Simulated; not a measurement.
CoSn in space group P6/mmm (No. 191; Co on 3f, Sn on 1a, Sn on 2d), r²SCAN in a plane-wave PAW code, all energies at zero smearing, with the estimated change up to a 700 eV cutoff added, with one set of potentials and settings (totals compare only within such a set). Cell of 6 atoms (3 Co, 3 Sn): -33510.214 eV.

```json
[
 {"element": "Co", "reference phase": "Fm-3m, 1 atoms in the cell, spin-polarised", "E (eV/atom)": "-5131.5584"},
 {"element": "Sn", "reference phase": "Fd-3m, 2 atoms in the cell", "E (eV/atom)": "-6038.6401"}
]
```

Formation energy per atom, worked out: (-33510.214 − 3×(-5131.5584) − 3×(-6038.6401))/6 = 0.064 eV/atom (6 kJ per mol of atoms), at 0 K, without zero-point energy or fitted corrections.

Symmetry was held in the r²SCAN relaxation. The workflow began spin-polarised and lost its moments. The references are the lowest solids computed at this level, not always the standard phases. Spin–orbit coupling is left out wherever it is not named.

Potentials: the later of the program's two PAW sets.
